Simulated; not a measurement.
## YbCu2Te4: a bulk modulus from differences

The cell was found from a structure generator's guess, not taken from experiment.

The calculation used an electronic-structure code, DFT PBE, scalar-relativistic, plane waves, PAW. Plane waves to 420 eV, a 6×6×6 mesh through Γ for the 7-atom cell and 0.10 eV Gaussian smearing; no spin polarisation.

```cif
data_structure
_symmetry_space_group_name_H-M 'Cmmm'
_symmetry_Int_Tables_number 65
_cell_length_a 7.7105
_cell_length_b 8.5174
_cell_length_c 6.5915
_cell_angle_alpha 90.000
_cell_angle_beta 90.000
_cell_angle_gamma 90.000
_cell_volume 432.89
loop_
_atom_site_label
_atom_site_type_symbol
_atom_site_symmetry_multiplicity
_atom_site_Wyckoff_symbol
_atom_site_fract_x
_atom_site_fract_y
_atom_site_fract_z
_atom_site_occupancy
Yb1 Yb 2 b 0.50000 0.00000 0.00000 1
Cu1 Cu 4 j 0.50000 0.30625 0.50000 1
Te1 Te 8 m 0.25000 0.25000 0.75239 1
```

The cell was set to several volumes, with shape and atoms relaxed at each where symmetry leaves them free. Pressure is positive in compression, and energies count from the lowest row. No row has a gap on its mesh.

```
row  V (Å³/atom)  P (GPa)  ΔE (meV/atom)
  1       27.210     4.42           41.9
  2       28.138     2.81           21.1
  3       29.065        ?              ?
  4       29.993     0.71            2.0
  5       30.920     0.01            0.0
  6       31.848    -0.59            1.8
  7       32.776    -1.11            6.8
  8       34.012    -1.71           17.9
```

Question: Find B = −V·ΔP/ΔV from rows 4 and 6 and from rows 1 and 2, and from the two its slope B′ and its value B0 at zero pressure.

Answer: Rows 4 and 6 give −(29.993 + 31.848)/2 × (-0.59 − (0.71))/(31.848 − 29.993) = 21.7 GPa at a mean pressure of 0.06 GPa. Rows 1 and 2 give −(27.210 + 28.138)/2 × (2.81 − (4.42))/(28.138 − 27.210) = 48.0 GPa at a mean pressure of 3.62 GPa. So B′ = (48.0 − 21.7)/(3.62 − (0.06)) = 7.39 and B0 = 21.7 − 7.39 × (0.06) = 21.3 GPa. A third-order Birch–Murnaghan fit to all the energies gives B0 = 22.8 GPa and B′ = 6.4.

Question: Estimate the pressure and energy of row 3.

Answer: From row 5, V0 = 30.920 × (1 + (0.01)/21.3) = 30.935 Å³/atom. Murnaghan's form P = (B0/B′)·[(V0/V)^B′ − 1] gives (21.3/7.39) × [(30.935/29.065)^7.39 − 1] = 1.69 GPa; the computed pressure is 1.59 GPa, so the estimate is off by +0.10 GPa. The work of compression from row 4, with the mean of the two pressures, gives ΔE = 2.0 + (1.69 + 0.71)/2 × (29.993 − 29.065)/160.2 × 1000 = 9.0 meV/atom (1 eV/Å³ = 160.2 GPa); the computed value is 8.5 meV/atom.

Spin–orbit coupling, which can matter for Te, is left out. In such compounds of Cu and Yb a zero gap at this level may well be an artefact, since no Hubbard U is applied. All volumes keep the k mesh of the relaxed cell. A later test with randomly moved atoms came back to the same energy, though modes that don't fit the test's cell weren't probed.

Run times: 10 of the runs behind this (inputs of 7 atoms; 1 unconverged or failed) lasted 34 s to 2.4 min of wall time each (median 1.8 min), on one thread of AMD EPYC 9R45 (Zen 5). Of these: PBE single point, 34 s; PBE cell relaxation, 1.7 min; PBE fixed-volume relaxation (7 runs), 97 s to 2.4 min each. Launch command: `dft run input.yaml --threads 1 --pin off --max-ram 2560MiB --backend cpu --events-out ev --progress --plain --runs-dir out`. This isn't a like-for-like benchmark. The hosts were shared, so the times are rough. The program was a development build.
